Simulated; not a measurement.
Unnamed-code input:

Unnamed-code input:
```yaml
crystal:
  lattice:
    - [-1.8980712424, 1.8980712424, 4.9829008033]
    - [1.8980712424, -1.8980712424, 4.9829008033]
    - [1.8980712424, 1.8980712424, -4.9829008033]
  atoms:
    - { symbol: Ca, position: [0.0, 0.0, 0.0] }
    - { symbol: Fe, position: [0.25, 0.75, 0.5] }
    - { symbol: Fe, position: [0.75, 0.25, 0.5] }
    - { symbol: P, position: [0.6432244367, 0.6432244367, 0.0] }
    - { symbol: P, position: [0.3567755633, 0.3567755633, 0.0] }
kpoints:
  mp_grid: { grid: [15, 15, 15] }
  band_path:
    path:
      - [[0.0, 0.0, 0.0], [0.0, 0.0, 0.5], [0.25, 0.25, 0.25], [0.0, 0.5, 0.0], [0.0, 0.0, 0.0], [0.5, 0.5, -0.5], [0.2862744256, 0.7137255744, -0.2862744256]]  # Γ-X-P-N-Γ-M-S
      - [[-0.2862744256, 0.2862744256, 0.2862744256], [0.0, 0.0, 0.0]]  # S_0-Γ
      - [[0.0, 0.0, 0.5], [-0.0725488512, 0.0725488512, 0.5]]  # X-R
      - [[0.5, 0.5, -0.0725488512], [0.5, 0.5, -0.5]]  # G-M
    npoints: 12
hamiltonian:
  xc: r2scan
  pseudopotentials: { kind: paw }
scf:
  n_extra_bands: 10
  convergence: { dr2_threshold: 0.0000000001 }
  occupations: { method: gaussian, width: 0.05 }
checkpoint: { write: metal.run }
output:
  forces: true
  stress: true
  eigenvalues: true
  cutoff_correction: 700 eV
  dos:
    e_range: [-15.0, 12.0]
    de: 0.05
    nscf_kmesh: { grid: [23, 23, 23] }
    projected: { site_lists: { cell: [Ca, Fe, P] } }
```

Output (shortened):

```
basis.fft_grid_basis auto: the FFT boxes are laid along the combinations [[1, 0, 1], [0, 1, 1], [0, 0, 1]] of the cell's own vectors, 3.796, 3.796 and 5.660 Å …
Pseudopotentials: kind: paw
Pseudopotential: Ca, paw, valence charge 10
Pseudopotential: Fe, paw, valence charge 16
Pseudopotential: P, paw, valence charge 5
Functional definition: r2SCAN
Crystal: 5 atoms, lattice volume = 71.807 Å³
Basis set: ecut = 500 eV, 1799 PW (Γ), FFT grids on a1+a3, a2+a3, a3, exchange–correlation on 120×120×180 points (64 copies of the dense FFT grid, shifted against one another)
Bands: 36, of which v1, the nominal top of the filled ones, is band 26 counted from 1 (25 counted from 0)
Symmetry: 16 space group operations
Space group: I4/mmm (ITA 139), of the structure as read, at distance tolerance 4.2e-5 Å
k-points: 288 of 3375
PAW frozen core: Ca, regenerated for the run's functional
PAW frozen core: Fe, regenerated for the run's functional
PAW frozen core: P, regenerated for the run's functional
Initial wavefunctions: pseudopotential atomic-orbital guess
Eigensolver: davidson
Functional: x = r2scan, c = r2scan; τ floored in thin density (d = 2e-4 eV/Å³)
SCF iter   1: F=—  HF=-12315.257976 eV  |F-HF|=—  |Δ(HF+E_count)|=         —  Δρ=1.39e-2  dr2=1.77e-1  dr2_τ=1.88e-1  ethr=1.77e-3  ⟨swp⟩=8.1  Hψ=54079  notcnv=0  defer=143
all-band conjugate gradients solve this SCF's bands
preconditioner: auto → Kerker (q_TF=auto, 2.585 Å⁻¹)
SCF iter   2: F=—  HF=-12315.456722 eV  |F-HF|=—  |Δ(HF+E_count)|=   1.99e-1  Δρ=8.26e-3  dr2=3.18e-2  dr2_τ=1.26e-3  ethr=3.41e-4  ⟨swp⟩=2.6  Hψ=18162  notcnv=0  defer=1384
SCF iter   3: F=—  HF=-12315.452830 eV  |F-HF|=—  |Δ(HF+E_count)|=   3.89e-3  Δρ=6.50e-3  dr2=4.33e-2  dr2_τ=1.98e-4  ethr=6.12e-5  ⟨swp⟩=3.2  Hψ=17241  notcnv=0  defer=1384
SCF iter   4: F=—  HF=-12315.448348 eV  |F-HF|=—  |Δ(HF+E_count)|=   4.48e-3  Δρ=1.46e-3  dr2=3.22e-3  dr2_τ=7.29e-5  ethr=6.12e-5  ⟨swp⟩=2.0  Hψ=12239  notcnv=0  defer=1384
SCF iter   5: F=—  HF=-12315.448162 eV  |F-HF|=—  |Δ(HF+E_count)|=   1.86e-4  Δρ=6.83e-4  dr2=6.23e-4  dr2_τ=1.79e-5  ethr=6.19e-6  ⟨swp⟩=2.1  Hψ=13075  notcnv=0  defer=1384
SCF iter   6: F=—  HF=-12315.448061 eV  |F-HF|=—  |Δ(HF+E_count)|=   1.01e-4  Δρ=4.21e-4  dr2=1.39e-4  dr2_τ=1.42e-6  ethr=1.20e-6  ⟨swp⟩=2.0  Hψ=12411  notcnv=0  defer=1384
SCF iter   7: F=—  HF=-12315.448055 eV  |F-HF|=—  |Δ(HF+E_count)|=   6.48e-6  Δρ=1.83e-4  dr2=2.11e-5  dr2_τ=3.62e-7  ethr=2.68e-7  ⟨swp⟩=2.0  Hψ=10700  notcnv=0  defer=1384
SCF iter   8: F=—  HF=-12315.448058 eV  |F-HF|=—  |Δ(HF+E_count)|=   3.02e-6  Δρ=4.11e-5  dr2=1.12e-6  dr2_τ=1.85e-8  ethr=4.06e-8  ⟨swp⟩=2.0  Hψ=11389  notcnv=0  defer=1384
SCF iter  12: F=-12315.448061 eV  HF=-12315.448061 eV  |F-HF|=0.00e0  |Δ(HF+E_count)|=  9.09e-12  Δρ=5.55e-8  dr2=3.28e-12  dr2_τ=1.24e-13  ethr=1.00e-12  ⟨swp⟩=4.1  Hψ=33781  notcnv=0
SCF 1 converged in 12 iterations: F = -12315.448061 eV  dr2 = 3.28e-12
NSCF: frozen V_eff on 112 k-points
NSCF: frozen V_eff on 936 k-points
SCF converged after 12 iterations
Free energy (F): -12315.448061 eV
Harris-Foulkes:  -12315.448061 eV  (|F-HF|=0.00e0)
Internal energy: -12315.445611 eV  (E = F + TS)
E sigma→0 (E₀):  -12315.446836 eV
Entropy (-TS):   -0.002450 eV (-0.490 meV/atom)
Estimated correction to a cutoff of 700 eV: -0.005845 eV
Fermi energy:    13.547058 eV
--- Per-component energies (eV) ---
  E_band       = -652.426604
  E_kinetic    = 1146.061423
  E_local      = -6977.865654  (includes V_loc(G=0)·N_el)
  E_nonlocal   = 561.364689
  E_hartree    = 2980.981788
  E_xc         = -488.564483
  E_vxc        = -673.664412  (∫ρ·V_xc dr)
  E_paw        = -4768.306735  (= ΣΔE_a)
  E_vpaw       = -713.149294  (= ΣTr[D̂ρ^β])
  E_aug_tail   = 0.000516  (compensation charges beyond the density's cutoff)
  E_vtau       = 42.862513  (kinetic-family band-sum trace: ∫τ·v_τ [+ j·A + Jᵃ·Aᵃ] dr)
  E_ewald      = -4768.135856
  E_core_change = -0.981299  (= ΣΔE_core)
  E_smearing   = -0.002450  (= −TS)
  E_closure    =  0.000000  (closes the sum)
  Σ components = -12315.448061   (vs F -12315.448061, Δ=0.00e0)
  [band-id]    e_kinetic+e_local+e_nonlocal+2·e_hartree+e_vxc+e_vpaw+e_augmentation_tail+e_vtau = -652.426643   (vs E_band -652.426604, Δ=-3.87e-5)
--- Forces (eV/Å), atoms counted from 1 ---
  atom   1  Ca     0.00000000     0.00000000     0.00000000
  atom   2  Fe     0.00000000     0.00000000     0.00000000
  atom   3  Fe     0.00000000     0.00000000     0.00000000
  atom   4  P      0.00000000     0.00000000    -0.00222764
  atom   5  P      0.00000000     0.00000000     0.00222764
  max |Σ_I F_I| component: 2.08e-17 eV/Å
--- Stress (GPa, compression-positive) ---
       -0.001100       0.000000       0.000000
        0.000000      -0.001100       0.000000
        0.000000       0.000000      -0.007426
  P = ⅓ Tr σ = -0.0032 GPa (-0.032 kbar)
  The stress holds the Pulay correction. Without it, at fixed plane waves, as pw.x and ABINIT print it: P = -0.0780 GPa
  The stress includes an estimate of the error left by incomplete SCF convergence (largest component 0.0000 GPa).
--- Band table (eV; the first three rows and the last of 288) ---
  k-point 0: bands = ["-76.4407", "-76.4157", "-41.3434", "-41.3434", "-41.2186", "-41.2186", "-41.0278", "-40.9980", "-28.8081", "-8.9781", "-8.9781", "-8.9777", "-0.3567", "2.6819", "6.7943", "9.0978", "9.0978", "9.2632", "9.8950", "9.8950", "10.4372", "12.6797", "12.8745", "12.9428", "13.3259", "13.3259", "14.3100", "14.5908", "16.1300", "16.1300", "18.1317", "18.2308", "18.7202", "18.9293", "18.9624", "19.4013"]
  k-point 1: bands = ["-76.4402", "-76.4163", "-41.3442", "-41.3375", "-41.2248", "-41.2180", "-41.0272", "-40.9986", "-28.8074", "-8.9852", "-8.9828", "-8.9759", "-0.2782", "2.6765", "6.8635", "8.9626", "9.1094", "9.3113", "9.7191", "9.9147", "10.4975", "12.6314", "12.8660", "12.8758", "13.2507", "13.2548", "14.3742", "14.4322", "15.7926", "16.4192", "18.2020", "18.3868", "18.5223", "19.1502", "19.1737", "19.4533"]
  k-point 2: bands = ["-76.4386", "-76.4178", "-41.3464", "-41.3207", "-41.2424", "-41.2164", "-41.0253", "-41.0003", "-28.8054", "-9.0040", "-8.9960", "-8.9710", "-0.0529", "2.6642", "7.0408", "8.6507", "9.1409", "9.2570", "9.4539", "9.9567", "10.6350", "12.5420", "12.7109", "12.8079", "13.0531", "13.0764", "14.1338", "14.4877", "15.2627", "17.0632", "17.9991", "18.2694", "18.7806", "18.9101", "19.3588", "19.7725"]
  k-point 287: bands = ["-76.4404", "-76.4160", "-41.3422", "-41.3421", "-41.2200", "-41.2199", "-41.0276", "-40.9982", "-28.8073", "-8.9972", "-8.9843", "-8.9771", "0.5190", "1.3238", "7.3299", "9.1432", "9.2078", "9.5669", "9.6550", "9.8537", "10.4870", "11.9988", "12.9429", "13.2594", "13.4533", "14.1585", "14.3451", "15.2727", "15.8899", "16.9193", "17.0787", "17.9050", "17.9116", "18.5836", "18.7596", "18.8108"]
  band table: 36 of 36 bands, residual norms ≤ 1.0e-3 eV
```

Cost: around 4 core-minutes (rough) on shared cores.

The first step of the workflow began from a Materials Project structure, measured or hypothetical; the Crystallography Open Database files this formula in space group No. 139, but the cells were not matched. Its standing as an ambient phase is unchecked. The cell was relaxed with r²SCAN under the symmetry of its start; whether a distortion lowers the energy is not shown. The run is not spin-polarised.

Potentials: the later of the program's two PAW sets.

The unnamed code is a plane-wave DFT program.
